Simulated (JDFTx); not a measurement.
An input for a modified build of JDFTx (Ti(1 0 -1 0), vacuum; bohr, hartree) and the course of its log:

```
lattice \
  5.3408195625 0.0000000000 0.0000000000 \
  0.0000000000 8.6310780508 0.0000000000 \
  0.0000000000 0.0000000000 42.7078104165
coords-type Lattice
ion Ti 0.5000000000 0.2500000000 -0.1439698807 0
ion Ti 0.0000000000 0.7500000000 -0.0875101390 0
ion Ti 0.5000000000 0.2500000000 -0.0291700460 0
ion Ti 0.5000000000 0.7500000000 0.0291700460 0
ion Ti 0.0000000000 0.2500000000 0.0875101390 0
ion Ti 0.5000000000 0.7500000000 0.1439698807 0
ion-species pseudo/ti_pbe_v1.4.upf
elec-cutoff 20 100
elec-ex-corr gga-PBE
coulomb-interaction Slab 001
coulomb-truncation-embed 0 0 0
kpoint-folding 8 6 1
elec-smearing Fermi 0.01
elec-n-bands 48
electronic-scf nIterations 100 energyDiffThreshold 1e-09
wavefunction read vac.wfns
elec-initial-eigenvals vac.eigenvals
dump-name vac3.$VAR
dump End State Ecomponents EigStats BandEigs Forces ElecDensity IonicPositions Fillings Kpoints Dtot
```

```
[one cycle in 5 is shown, and the last three; fluid-solver lines are left out]
	FillingsUpdate:  mu: -0.135434472  nElectrons: 72.000000
SCF: Cycle:  0   F: -349.811548719982966   dF: +1.538e-05   |Residual|: 1.032e-03   |deigs|: 2.037e-05
	FillingsUpdate:  mu: -0.135442891  nElectrons: 72.000000
SCF: Cycle:  5   F: -349.811565166115315   dF: -2.726e-07   |Residual|: 6.270e-05   |deigs|: 6.342e-06
	FillingsUpdate:  mu: -0.135452552  nElectrons: 72.000000
SCF: Cycle: 10   F: -349.811565467849391   dF: -4.135e-08   |Residual|: 4.185e-06   |deigs|: 3.475e-06
	FillingsUpdate:  mu: -0.135472199  nElectrons: 72.000000
SCF: Cycle: 15   F: -349.811565657745803   dF: -4.019e-08   |Residual|: 2.058e-06   |deigs|: 7.661e-06
	FillingsUpdate:  mu: -0.135487031  nElectrons: 72.000000
SCF: Cycle: 20   F: -349.811565809466458   dF: -2.741e-08   |Residual|: 7.113e-07   |deigs|: 2.266e-06
	FillingsUpdate:  mu: -0.135487378  nElectrons: 72.000000
SCF: Cycle: 25   F: -349.811565963333862   dF: -3.232e-08   |Residual|: 2.656e-06   |deigs|: 4.242e-06
	FillingsUpdate:  mu: -0.135487673  nElectrons: 72.000000
SCF: Cycle: 30   F: -349.811566865417376   dF: -2.972e-07   |Residual|: 1.223e-05   |deigs|: 4.922e-05
	FillingsUpdate:  mu: -0.135487462  nElectrons: 72.000000
SCF: Cycle: 35   F: -349.811567802832485   dF: -1.262e-07   |Residual|: 2.243e-05   |deigs|: 1.735e-05
	FillingsUpdate:  mu: -0.135489623  nElectrons: 72.000000
SCF: Cycle: 40   F: -349.811568297881536   dF: -1.066e-07   |Residual|: 2.710e-05   |deigs|: 2.245e-05
	FillingsUpdate:  mu: -0.135490821  nElectrons: 72.000000
SCF: Cycle: 45   F: -349.811568746771172   dF: -3.654e-08   |Residual|: 2.379e-05   |deigs|: 6.756e-06
	FillingsUpdate:  mu: -0.135487611  nElectrons: 72.000000
SCF: Cycle: 50   F: -349.811568860071020   dF: -2.316e-08   |Residual|: 5.531e-06   |deigs|: 7.200e-06
	FillingsUpdate:  mu: -0.135487729  nElectrons: 72.000000
SCF: Cycle: 55   F: -349.811568948458159   dF: -2.142e-08   |Residual|: 2.258e-07   |deigs|: 3.426e-06
	FillingsUpdate:  mu: -0.135487790  nElectrons: 72.000000
SCF: Cycle: 60   F: -349.811569212394261   dF: -4.642e-08   |Residual|: 2.028e-06   |deigs|: 8.839e-06
	FillingsUpdate:  mu: -0.135488032  nElectrons: 72.000000
SCF: Cycle: 65   F: -349.811569584040399   dF: -1.203e-07   |Residual|: 6.140e-06   |deigs|: 2.097e-05
	FillingsUpdate:  mu: -0.135488179  nElectrons: 72.000000
SCF: Cycle: 70   F: -349.811569975367831   dF: -8.113e-08   |Residual|: 1.110e-05   |deigs|: 1.228e-05
	FillingsUpdate:  mu: -0.135488651  nElectrons: 72.000000
SCF: Cycle: 75   F: -349.811570410251477   dF: -7.741e-08   |Residual|: 1.732e-05   |deigs|: 1.002e-05
	FillingsUpdate:  mu: -0.135489788  nElectrons: 72.000000
SCF: Cycle: 80   F: -349.811570665860813   dF: -3.375e-08   |Residual|: 2.023e-05   |deigs|: 3.939e-06
	FillingsUpdate:  mu: -0.135486688  nElectrons: 72.000000
SCF: Cycle: 85   F: -349.811570829144443   dF: -5.205e-09   |Residual|: 2.103e-05   |deigs|: 9.049e-07
	FillingsUpdate:  mu: -0.135485785  nElectrons: 72.000000
SCF: Cycle: 90   F: -349.811570858083428   dF: -4.404e-09   |Residual|: 1.382e-05   |deigs|: 1.496e-06
	FillingsUpdate:  mu: -0.135484654  nElectrons: 72.000000
SCF: Cycle: 95   F: -349.811570874661641   dF: -2.509e-09   |Residual|: 1.011e-06   |deigs|: 2.333e-06
	FillingsUpdate:  mu: -0.135487494  nElectrons: 72.000000
SCF: Cycle: 97   F: -349.811570879157330   dF: -2.174e-09   |Residual|: 2.503e-07   |deigs|: 9.000e-07
	FillingsUpdate:  mu: -0.135488070  nElectrons: 72.000000
SCF: Cycle: 98   F: -349.811570881230523   dF: -2.073e-09   |Residual|: 1.733e-07   |deigs|: 6.998e-07
	FillingsUpdate:  mu: -0.135488466  nElectrons: 72.000000
SCF: Cycle: 99   F: -349.811570885186313   dF: -3.956e-09   |Residual|: 1.831e-07   |deigs|: 1.214e-06
SCF: None of the convergence criteria satisfied after 100 iterations.
IonicMinimize: Iter:   0  F: -349.811570885186313  |grad|_K:  0.000e+00
IonicMinimize: Converged (|grad|_K<1.000000e-04).
```

This run gave no converged result. The loop ran out of cycles short of its threshold. It has stalled and not diverged: the last ten energies span 3e-08 Ha, so the total is near its end, but levels, forces and charges aren't shown converged.
